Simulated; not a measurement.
Property card for GaAs

GaAs:
```cif
data_As8Ga8
_chemical_formula_sum 'Ga8 As8'
_space_group_name_H-M_alt 'Pa-3'
_space_group_IT_number 205
_space_group_name_Hall '-P 2ac 2ab 3'
_cell_length_a 6.92750
_cell_length_b 6.92750
_cell_length_c 6.92750
_cell_angle_alpha 90.000
_cell_angle_beta 90.000
_cell_angle_gamma 90.000
loop_
_atom_site_label
_atom_site_type_symbol
_atom_site_symmetry_multiplicity
_atom_site_Wyckoff_symbol
_atom_site_fract_x
_atom_site_fract_y
_atom_site_fract_z
_atom_site_occupancy
Ga1 Ga 8 c 0.34205 0.34205 0.34205 1
As1 As 8 c 0.13997 0.13997 0.13997 1
```

Space group Pa-3 (No. 205); conventional cell a = 6.9275 Å, b = 6.9275 Å, c = 6.9275 Å, α = 90.00°, β = 90.00°, γ = 90.00°.

Method: the unnamed program at the PBEsol level (PAW). The cell and atoms are relaxed at this level. Other levels are named where they apply.

**Cell and energy**

```yaml
volume_per_atom: 20.78 Å³
density: 5.78 g/cm³
Formation energy from the elements (no fitted shifts): -19 kJ/mol of atoms
```

**Electronic structure**

```yaml
electronic_character: no gap, with almost no states at the Fermi level (zero-gap or semimetallic)
Density of states at the Fermi level: 0.01 states/eV per atom (mean over ±0.08 eV)
Gap with spin–orbit coupling: none (metallic)
```

**Mechanics**

```yaml
Bulk modulus (Birch–Murnaghan fit): 67.1 GPa
Pressure derivative B′: 4.7
Elastic constants (relaxed ions, GPa): C11 = 123, C12 = 39.0, C44 = 45.3
mechanical_stability: stable (all eigenvalues of C positive)
hill_bulk_and_shear_moduli: 67.1 and 44.1 GPa
Young's modulus: 108 GPa
Poisson's ratio: 0.23
debye_temperature_from_the_elastic_constants: 331 K
```

The workflow started from a Materials Project entry (that database holds measured and hypothetical structures alike); the Crystallography Open Database copy checked does not list it. It is not the phase usual at ambient conditions (space group No. 216). Symmetry was held in the PBEsol relaxation; its stability against distortions is not shown here. As this level gives no gap, shear constants depend on the k-mesh and smearing (Fermi–Dirac, 0.1 eV here). The references are the lowest solids computed at this level, not always the standard phases. Spin–orbit coupling is left out wherever it is not named.

Potentials: the earlier of the program's two PAW sets. The files were generated under PBE; for other functionals the program regenerates the frozen cores, and for LDA and PBEsol the local potential too.
